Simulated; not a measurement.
**Field gradients of NaY3SiS7 from run to run**

Cell of run 1: an entry of the Crystallography Open Database (COD), atoms as given.

Space group P6_3 (No. 173); a = 9.7657, c = 5.7061 Å, γ = 120.00°.

| site | Wyckoff | site symmetry | x | y | z |
| --- | --- | --- | --- | --- | --- |
| Na | 2a | 3.. | 0.0000 | 0.0000 | 0.0510 |
| Y | 6c | 1 | 0.3585 | 0.1327 | 0.2500 |
| Si | 2b | 3.. | 0.3333 | 0.6667 | 0.1656 |
| S11 | 6c | 1 | 0.2502 | 0.0939 | 0.7870 |
| S17 | 2b | 3.. | 0.3333 | 0.6667 | 0.5346 |
| S19 | 6c | 1 | 0.5230 | 0.4187 | 0.5184 |

One atom of each set is listed.

Relaxed positions (PBE, cell held):

Na (0.0000, 0.0000, 0.0343)
Y (0.3628, 0.1338, 0.2535)
Si (0.3333, 0.6667, 0.1689)
S11 (0.2647, 0.0994, 0.7873)
S17 (0.3333, 0.6667, 0.5394)
S19 (0.5220, 0.4180, 0.5175)

All runs are DFT with the program (plane waves and PAW, scalar-relativistic unless spin–orbit coupling is named, Γ-centred meshes, Fermi–Dirac smearing where given) in this cell.

Run 1: PBE, atoms as given; 420 eV, 4×4×5 k-points, smearing 0.02 eV.
Run 2: PBE, atoms relaxed; 420 eV, 4×4×5 k-points, smearing 0.02 eV.
Run 3: r2SCAN, at the relaxed atoms; 500 eV, 4×4×5 k-points, smearing 0.02 eV.

```tsv
run	Na V_zz (η)	Y V_zz (η)	S11 V_zz (η)	S17 V_zz (η)	S19 V_zz (η)
1	0.23 (0.00)	-5.59 (0.69)	-3.82 (0.44)	9.53 (0.00)	9.44 (0.14)
2	?	?	?	?	?
3	0.43 (0.00)	-5.18 (0.64)	-3.27 (0.62)	10.22 (0.00)	10.36 (0.07)
```

V_zz in 10²¹ V/m²; 5 of the 6 sets of like atoms are followed.

(1) Estimate the row of run 2.

## Answers

(1) Na: 0.44 (0.00); Y: -5.23 (0.62); S11: -3.25 (0.56); S17: 10.17 (0.00); S19: 10.03 (0.09). It lies nearest to run 3, from whose tensors on these sites it differs by 0.35 at most (largest principal value of the difference, on S19). Taken one at a time, the positions of the atoms (as given or relaxed) move the tensors on these sites by up to 1.14 (largest principal value of the change, on Y), the functional (r2SCAN with its higher cutoff) by 0.35 (S19).

Without spin–orbit coupling (the program notes it for Y) the gradients can shift by some per cent, and by up to a factor of two, as the program warns. In runs 1, 3 the atoms aren't at the calculated equilibrium (largest force 0.99, 0.29 eV/Å).

Timing: 3 timed runs behind this (inputs of 24 atoms) needed 1.9 to 6.2 min of wall time each, on one thread of Arm Neoverse V1. Launch command: `dft run input.yaml --threads 1 --pin off --max-ram 3072MiB --backend cpu --events-out ev --progress --plain --runs-dir out`. The hosts were shared with other jobs. The program was a development build.
